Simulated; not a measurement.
Relaxed-ion elastic tensor of SiOs in space group P2_13 (No. 198; Si on 4a, Os on 4a) in GPa (Voigt order), PBEsol in a plane-wave PAW code; density 13.59 g/cm³, 13.34 Å³ per atom.

|  | 1 | 2 | 3 | 4 | 5 | 6 |
|---|---|---|---|---|---|---|
| 1 | 276 | 209 | 209 | 0.0 | 0.0 | 0.0 |
| 2 | 209 | 276 | 209 | 0.0 | 0.0 | 0.0 |
| 3 | 209 | 209 | 276 | 0.0 | 0.0 | 0.0 |
| 4 | 0.0 | 0.0 | 0.0 | 159 | 0.0 | 0.0 |
| 5 | 0.0 | 0.0 | 0.0 | 0.0 | 159 | 0.0 |
| 6 | 0.0 | 0.0 | 0.0 | 0.0 | 0.0 | 159 |

Q: Is the crystal mechanically stable?

A: Yes: the smallest eigenvalue of C is 66.6 GPa.

Q: Work out the Voigt, Reuss and Hill averages.

A: K_V = 231, K_R = 231, K_H = 231; G_V = 109, G_R = 63.3, G_H = 86.1 GPa.

Q: Give Young's modulus, Poisson's ratio, Pugh's ratio and the universal anisotropy index.

A: E = 9KG/(3K + G) = 230 GPa; ν = 0.33; K/G = 2.69 (ductile by the Pugh limit of 1.75); A_U = 5G_V/G_R + K_V/K_R − 6 = 3.59.

Q: Estimate the sound speeds and the Debye temperature.

A: v_l = √((K + 4G/3)/ρ) = 5050 m/s, v_t = √(G/ρ) = 2520 m/s, mean 2820 m/s; Θ = (h/k)(3n/4πV)^(1/3) v_m = 354 K.

Q: Give the Zener ratio and Young's modulus along [100], [110] and [111].

A: A = 2C44/(C11 − C12) = 4.78; 1/E = S11 − 2(S11 − S12 − S44/2)Γ with Γ = 0, 1/4, 1/3 gives 95.3, 220, 388 GPa.

The workflow started from a Materials Project entry (that database holds measured and hypothetical structures alike); the Crystallography Open Database files this formula in space group No. 198, but the cells were not matched. Its standing as an ambient phase is unchecked. Symmetry was held in the PBEsol relaxation; whether a distortion lowers the energy is not shown. The run is not spin-polarised. Scalar-relativistic: spin–orbit coupling is off unless named, which matters more the heavier the elements.

Potentials: the later of the program's two PAW sets.
